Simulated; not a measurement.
### Question
SiNi2 in space group Pnma (No. 62; Si on 4c, Ni on 4c, Ni on 4c) is relaxed with PBEsol (plane waves, PAW). What lattice parameters of the conventional cell result?

### Answer
a = 4.923 Å, b = 3.696 Å, c = 7.004 Å.

### Question
Give the free coordinates with the occupied sites.

### Answer
In one choice of origin and axes:

```
atom  site  symmetry       x       y       z
----  ----  --------  ------  ------  ------
Si      4c       .m.  0.2086  0.7500  0.1135
Ni      4c       .m.  0.4578  0.2500  0.2928
Ni      4c       .m.  0.1711  0.7500  0.4398
```

### Question
Is it a metal or does it have a gap at this level?

### Answer
No gap at this level.

The cell was relaxed with PBEsol under the symmetry of its start; of distortions, only those at the zone centre were tested. The run is not spin-polarised.

Potentials: the earlier of the program's two PAW sets. The files were generated under PBE; for other functionals the program regenerates the frozen cores, and for LDA and PBEsol the local potential too.
